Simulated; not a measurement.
hypothetical AlAs (wurtzite)

```xyz
4
Lattice="4.0054 0.0000 0.0000 -2.0027 3.4688 0.0000 0.0000 0.0000 6.5889" Properties=species:S:1:pos:R:3 pbc="T T T"
Al     2.0027     1.1563     6.5874
Al     0.0000     2.3125     3.2929
As     2.0027     1.1563     4.1209
As     0.0000     2.3125     0.8264
```

Grid over V/V₀ and (c/a)/(c/a)₀, subscript 0 meaning the relaxed cell; the conventional c axis lies along z; no internal relaxation.

Calculation: r2SCAN (plane waves to 500 eV, PAW, scalar-relativistic). k mesh 10×10×5 (Γ-centred), Fermi-Dirac smearing 0.05 eV. Stress and pressure are positive under compression. As the atoms are clamped, bonds stretch with the cell, which overstates energies and stresses. AlAs was placed on the wurtzite prototype; in this space group it isn't among the measured cells at hand, so it is a hypothetical phase, unless it forms under other conditions; the measured ambient cells at hand have space group No. 216. AlAs was relaxed with its symmetry unable to fall.

```json
[
 {"σzz − σxx (GPa)": "(c/a)/(c/a)₀ = 0.880", "V/V₀ = 0.920": "31.9", "V/V₀ = 0.960": "28.2", "V/V₀ = 1.000": "25.0", "V/V₀ = 1.040": "22.2", "V/V₀ = 1.080": "19.8"},
 {"σzz − σxx (GPa)": "(c/a)/(c/a)₀ = 0.940", "V/V₀ = 0.920": "14.3", "V/V₀ = 0.960": "12.6", "V/V₀ = 1.000": "11.1", "V/V₀ = 1.040": "9.9", "V/V₀ = 1.080": "___"},
 {"σzz − σxx (GPa)": "(c/a)/(c/a)₀ = 1.000", "V/V₀ = 0.920": "0.0", "V/V₀ = 0.960": "0.0", "V/V₀ = 1.000": "0.0", "V/V₀ = 1.040": "0.0", "V/V₀ = 1.080": "0.0"},
 {"σzz − σxx (GPa)": "(c/a)/(c/a)₀ = 1.060", "V/V₀ = 0.920": "___", "V/V₀ = 0.960": "-10.1", "V/V₀ = 1.000": "-8.9", "V/V₀ = 1.040": "-7.9", "V/V₀ = 1.080": "-7.0"},
 {"σzz − σxx (GPa)": "(c/a)/(c/a)₀ = 1.120", "V/V₀ = 0.920": "-20.7", "V/V₀ = 0.960": "-18.3", "V/V₀ = 1.000": "-16.1", "V/V₀ = 1.040": "-14.3", "V/V₀ = 1.080": "-12.6"}
]
```

Question: Some entries are withheld; supply them.

Answer: 
- (c/a)/(c/a)₀ = 0.940, V/V₀ = 1.080: 8.7
- (c/a)/(c/a)₀ = 1.060, V/V₀ = 0.920: -11.4

(A scan under strain: stresses follow from slopes of the energy per volume, elastic moduli from its curvatures.)
